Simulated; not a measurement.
Eigenvalues along a path: AuCl (zincblende type)

```yaml
crystal:
  lattice:
    - [0.00000, 2.35655, 2.35655]
    - [2.35655, 0.00000, 2.35655]
    - [2.35655, 2.35655, 0.00000]
  atoms:
    - { symbol: Au, position: [0.00000, 0.00000, 0.00000] }
    - { symbol: Cl, position: [0.25000, 0.25000, 0.25000] }
```

The cell comes from a relaxation on PAW files under the same functional, begun from a prototype that needn't be the stable phase.

Computed with an electronic-structure code; functional PBEsol, scalar-relativistic. Settings: a Γ-centred 12×12×12 k mesh, Fermi–Dirac smearing of 0.05 eV, no spin polarisation. Methods: LAPW: all electrons, basis error target 1 meV/atom.

This run: volume at 0.52 of the series' base cell.

Spin–orbit coupling is left out, which matters for the heavy atoms. The structure type is held throughout; the real material can change phase at far lower pressure.

Path points, in fractions of the reciprocal vectors: Γ (0.000, 0.000, 0.000), X (-0.500, -0.500, 0.000), U (-0.375, -0.375, 0.250), K (-0.375, 0.000, 0.375), L (0.000, 0.000, 0.500), W (-0.500, -0.250, 0.250). The distance column jumps between branches of the path. Levels in eV from the Fermi level; bands 24 to 37, counted from the lowest band of the run. The gap is zero, the pressure 174.0 GPa.

```
# k(1/Å) point b24 b25 b26 b27 b28 b29 b30 b31 b32 b33 b34 b35 b36 b37
0.000 Γ -22.90 -12.63 -12.63 -12.63 -7.84 -7.84 -1.85 0.13 0.13 0.13 5.51 5.51 5.51 12.74
0.167 - -22.84 -12.70 -12.58 -12.58 -7.92 -7.80 -1.69 -0.07 -0.07 0.17 5.11 5.60 5.60 12.02
0.333 - -22.67 -12.88 -12.43 -12.43 -8.13 -7.69 -1.30 -0.65 -0.65 0.23 4.26 5.91 5.91 10.87
0.500 - -22.41 -13.11 -12.18 -12.18 -8.40 -7.52 -1.50 -1.50 -1.19 0.44 3.64 6.48 6.48 9.92
0.667 - -22.10 -13.33 -11.84 -11.84 -8.65 -7.31 -2.49 -2.49 -2.02 1.11 3.66 7.33 7.33 9.24
0.833 - -21.78 -13.49 -11.44 -11.44 -8.77 -7.09 -3.50 -3.50 -3.37 1.99 4.12 8.42 8.42 8.85
1.000 - -21.51 -13.58 -11.02 -11.02 -8.68 -6.89 -4.78 -4.40 -4.40 2.84 4.58 8.75 9.16 9.72
1.166 - -21.33 -13.63 -10.68 -10.68 -8.34 -6.76 -6.00 -5.04 -5.04 3.57 4.73 8.74 8.92 11.18
1.333 X -21.27 -13.64 -10.55 -10.55 -8.04 -6.71 -6.62 -5.28 -5.28 3.94 4.65 8.60 9.06 12.31
1.392 - -21.27 -13.63 -10.55 -10.55 -8.04 -6.73 -6.67 -5.25 -5.23 3.94 4.66 8.56 9.02 12.34
1.451 - -21.27 -13.59 -10.58 -10.57 -8.05 -6.79 -6.79 -5.15 -5.10 3.96 4.68 8.46 8.91 12.40
1.510 - -21.27 -13.53 -10.62 -10.60 -8.09 -6.90 -6.88 -5.00 -4.93 3.98 4.71 8.31 8.75 12.47
1.569 - -21.27 -13.45 -10.68 -10.64 -8.20 -6.98 -6.94 -4.81 -4.78 3.99 4.75 8.13 8.57 12.43
1.628 - -21.28 -13.36 -10.75 -10.69 -8.36 -7.09 -6.88 -4.65 -4.60 4.00 4.81 7.93 8.40 12.19
1.687 - -21.28 -13.24 -10.83 -10.76 -8.55 -7.20 -6.76 -4.57 -4.36 3.99 4.85 7.74 8.27 11.85
1.746 - -21.29 -13.12 -10.92 -10.85 -8.71 -7.32 -6.59 -4.52 -4.11 3.98 4.86 7.55 8.19 11.48
1.804 U -21.31 -12.98 -11.01 -10.97 -8.82 -7.43 -6.38 -4.52 -3.84 3.95 4.83 7.38 8.17 11.12
2.621 K -21.31 -12.98 -11.01 -10.97 -8.82 -7.43 -6.38 -4.52 -3.84 3.95 4.83 7.38 8.17 11.12
2.798 - -21.39 -12.60 -11.50 -11.31 -8.70 -7.75 -5.72 -4.67 -2.99 3.88 4.45 6.98 8.08 10.44
2.974 - -21.54 -12.31 -12.11 -11.60 -8.02 -8.01 -5.48 -4.42 -2.12 3.72 3.98 6.73 7.22 10.72
3.151 - -21.77 -12.59 -12.14 -11.87 -8.17 -7.42 -5.25 -3.64 -1.30 2.89 4.12 6.13 6.56 11.21
3.328 - -22.06 -12.85 -12.14 -12.11 -8.22 -7.47 -4.05 -2.80 -0.61 1.84 4.37 5.39 6.35 11.03
3.505 - -22.37 -12.90 -12.32 -12.25 -8.16 -7.66 -2.45 -2.03 -0.13 0.73 4.43 5.37 6.04 11.08
3.681 - -22.65 -12.81 -12.49 -12.43 -8.02 -7.78 -1.55 -1.01 -0.04 0.10 4.60 5.59 5.74 11.55
3.858 - -22.84 -12.69 -12.60 -12.58 -7.89 -7.83 -1.69 -0.13 -0.03 0.14 5.14 5.56 5.58 12.27
4.035 Γ -22.90 -12.63 -12.63 -12.63 -7.84 -7.84 -1.85 0.13 0.13 0.13 5.51 5.51 5.51 12.74
4.179 - -22.86 -12.67 -12.61 -12.61 -7.85 -7.85 -1.74 -0.05 0.09 0.09 5.25 5.55 5.55 12.47
4.323 - -22.73 -12.75 -12.52 -12.52 -7.88 -7.88 -1.63 -0.36 -0.07 -0.07 4.68 5.69 5.69 11.99
4.468 - -22.54 -12.83 -12.41 -12.41 -7.90 -7.90 -2.27 -0.38 -0.38 -0.08 4.16 5.94 5.94 11.62
4.612 - -22.30 -12.86 -12.28 -12.28 -7.87 -7.87 -3.41 -0.84 -0.84 0.49 3.99 6.27 6.27 11.47
4.756 - -22.07 -12.80 -12.16 -12.16 -7.76 -7.76 -4.64 -1.40 -1.40 0.82 4.43 6.60 6.60 11.55
4.901 - -21.87 -12.65 -12.07 -12.07 -7.60 -7.60 -5.74 -1.95 -1.95 0.87 5.38 6.87 6.87 11.83
5.045 - -21.73 -12.49 -12.02 -12.02 -7.43 -7.43 -6.52 -2.38 -2.38 0.82 6.40 7.03 7.03 12.13
5.189 L -21.69 -12.41 -12.01 -12.01 -7.36 -7.36 -6.81 -2.54 -2.54 0.79 6.88 7.08 7.08 12.21
5.307 - -21.67 -12.39 -12.03 -11.97 -7.43 -7.38 -6.79 -2.62 -2.56 0.94 6.65 7.06 7.25 11.71
5.425 - -21.63 -12.35 -12.07 -11.86 -7.62 -7.42 -6.71 -2.86 -2.62 1.36 6.26 6.91 7.56 11.29
5.543 - -21.56 -12.31 -12.13 -11.65 -7.90 -7.46 -6.60 -3.24 -2.72 1.98 5.86 6.62 7.97 11.05
5.661 - -21.48 -12.30 -12.17 -11.35 -8.20 -7.51 -6.48 -3.72 -2.84 2.72 5.53 6.30 8.30 11.07
5.779 - -21.40 -12.35 -12.12 -11.03 -8.45 -7.56 -6.40 -4.27 -2.96 3.51 5.30 6.05 8.32 11.46
5.896 - -21.33 -12.41 -12.04 -10.77 -8.54 -7.64 -6.42 -4.74 -3.08 4.21 5.18 5.96 8.01 12.10
6.014 - -21.29 -12.45 -11.96 -10.64 -8.38 -7.79 -6.56 -5.01 -3.16 4.56 5.24 6.17 7.51 12.60
6.132 W -21.27 -12.47 -11.93 -10.61 -8.12 -8.01 -6.66 -5.08 -3.19 4.62 5.29 6.47 7.13 12.98
6.215 - -21.27 -12.60 -11.79 -10.61 -8.10 -8.01 -6.66 -5.09 -3.25 4.56 5.24 6.57 7.22 12.99
6.299 - -21.27 -12.83 -11.52 -10.60 -8.01 -8.01 -6.66 -5.11 -3.41 4.43 5.12 6.85 7.46 13.03
6.382 - -21.27 -13.06 -11.25 -10.59 -8.02 -7.87 -6.66 -5.14 -3.66 4.29 4.98 7.21 7.77 12.90
6.465 - -21.27 -13.26 -11.00 -10.58 -8.02 -7.66 -6.67 -5.18 -3.99 4.16 4.86 7.61 8.12 12.70
6.549 - -21.27 -13.43 -10.80 -10.56 -8.03 -7.39 -6.67 -5.22 -4.37 4.06 4.76 8.00 8.47 12.53
6.632 - -21.27 -13.55 -10.66 -10.55 -8.03 -7.08 -6.67 -5.25 -4.77 3.99 4.70 8.31 8.77 12.41
6.715 - -21.27 -13.62 -10.57 -10.55 -8.04 -6.80 -6.67 -5.28 -5.12 3.95 4.66 8.52 8.98 12.34
6.799 X -21.27 -13.64 -10.55 -10.55 -8.04 -6.71 -6.62 -5.28 -5.28 3.94 4.65 8.60 9.06 12.31
```

Time and hardware: the run behind this (2 atoms in its input) took 75 s (wall time) on one thread of Arm Neoverse V1, with a peak memory of 0.44 GiB. Command: `dft run input.yaml --threads 1 --pin off --max-ram 2048MiB --backend cpu --events-out ev --progress --plain --runs-dir out`. The host was shared, and the program was a development build.
